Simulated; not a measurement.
NbAs (NbAs type, space group I4_1md)

```
NbAs
1.0
   -1.73679     1.73679     5.87436
    1.73679    -1.73679     5.87436
    1.73679     1.73679    -5.87436
Nb As
2 2
Direct
  0.99889   0.99889   0.00000
  0.74889   0.24889   0.50000
  0.41711   0.41711   0.00000
  0.16711   0.66711   0.50000
```

Equation-of-state scan: isotropic scaling of the cell above, V₀ being its volume. The atoms relax within the cell's symmetry.

All values below come from PBE (plane waves to 420 eV, PAW, scalar-relativistic). k mesh 19×19×19 (Γ-centred), Fermi-Dirac smearing 0.05 eV. Energies are smeared free energies. Compression counts positive. With the shape held, the modulus is that of even scaling; a crystal free to change shape is softer. At this level the bands of NbAs touch or barely overlap. NbAs is run without spin polarisation. NbAs was relaxed with its symmetry unable to fall. Relaxed NbAs has the space group of a phase filed in the COD or a table of measured cells, and wasn't matched to it further. ΔE is measured from the relaxed starting cell. The last digit holds for this mesh only.

```json
[
 {"V (Å³/atom)": "14.884", "ΔE (meV/atom)": "316.3"},
 {"V (Å³/atom)": "15.593", "ΔE (meV/atom)": "163.8"},
 {"V (Å³/atom)": "16.302", "ΔE (meV/atom)": "67.2"},
 {"V (Å³/atom)": "17.011", "ΔE (meV/atom)": "15.6"},
 {"V (Å³/atom)": "17.720", "ΔE (meV/atom)": "0.0"},
 {"V (Å³/atom)": "18.428", "ΔE (meV/atom)": "13.5"},
 {"V (Å³/atom)": "19.137", "ΔE (meV/atom)": "50.3"},
 {"V (Å³/atom)": "19.846", "ΔE (meV/atom)": "withheld"},
 {"V (Å³/atom)": "20.555", "ΔE (meV/atom)": "176.2"}
]
```

Fit a third-order Birch-Murnaghan form (E₀, V₀, B₀, B₀′ free) to the given rows and predict ΔE at V = 19.846.

Least squares on the 8 given rows: ΔE = E₀ + (9V₀B₀/16)·y²·[2 + (B₀′ − 4)y], y = (V₀/V)^(2/3) − 1, with V₀ = 17.720 Å³/atom, B₀ = 162.8 GPa (160.2 GPa = 1 eV/Å³; the term in eV is multiplied by 1000), B₀′ = 4.43, E₀ = 0.11 meV/atom; root-mean-square residual 0.10 meV/atom. At 19.846 the fit gives 105.7 meV/atom; the calculation gives 105.7 meV/atom, the same to the digits shown. For the pressure the fit gives -14.4 GPa against the computed -14.4 GPa.

(Under strain, the slope of the energy per volume gives the stress and its curvature an elastic modulus.)
